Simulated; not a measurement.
# Scan of one atom of the cell for ZrN (rock salt)

ZrN (rock salt)

```
ZrN
1.0
    0.00000     2.29325     2.29325
    2.29325     0.00000     2.29325
    2.29325     2.29325     0.00000
N Zr
1 1
Direct
  0.00000   0.00000   0.00000
  0.50000   0.50000   0.50000
```

In each cell atom 1 (N, nearest neighbour Zr at 2.293 Å; its periodic images, 3.2 Å or more away, move with it) moves by s·(0.000, 0.000, 1.000) (along Cartesian z), the rest being held.

The numbers are results of r2SCAN (plane waves to 500 eV, PAW, scalar-relativistic), not measurements. k mesh 14×14×14 (Γ-centred), Fermi-Dirac smearing 0.05 eV. E stands for the smeared free energy. Compression counts positive. With partly filled bands, energies and forces of such displacements shift with the k mesh and the smearing. F∥ is the force on the atom along that direction. The PAW data are the program's earlier set. ZrN is run without spin polarisation. ZrN was relaxed with its symmetry unable to fall. The zero of ΔE is the undisplaced structure.

| s (Å) | ΔE (meV/cell) | F∥ (eV/Å) | P (GPa) |
|---|---|---|---|
| -0.230 | 282 | 2.509 | 6.3 |
| -0.184 | 180 | 1.970 | 4.0 |
| -0.138 | 101 | 1.467 | 2.2 |
| -0.092 | 45 | 0.970 | 1.0 |
| -0.046 | 11 | 0.487 | 0.3 |
| 0.000 | 0 | 0.000 | 0.0 |
| 0.046 | 11 | -0.487 | 0.3 |
| 0.092 | 45 | -0.970 | 1.0 |
| 0.138 | 101 | -1.467 | 2.2 |
| 0.184 | 180 | -1.970 | 4.0 |
| 0.230 | 282 | -2.509 | 6.3 |

Derived quantities:

| Item | Value |
|---|---|
| Energy at s = 0.230 Å | 282 meV/cell |
| Force along the line at s = -0.230 Å | 2.51 eV/Å |
| Symmetry of the curve | even: the same for both signs |
| Shape of the curve | a single well with its minimum at or next to zero displacement |
| Force constant k = d²E/ds² at s = 0 (finite differences) | 10.6 eV/Å² |
| Harmonic estimate at the end of the scan | ½ks² = 281 meV/cell against the computed 282 meV/cell, so the well is close to harmonic there |
| Zone-centre optical wavenumber from k | 487 cm⁻¹ |

(A displaced cell: forces are minus the slopes of the energy, force constants its curvatures, and phonons follow from these.)
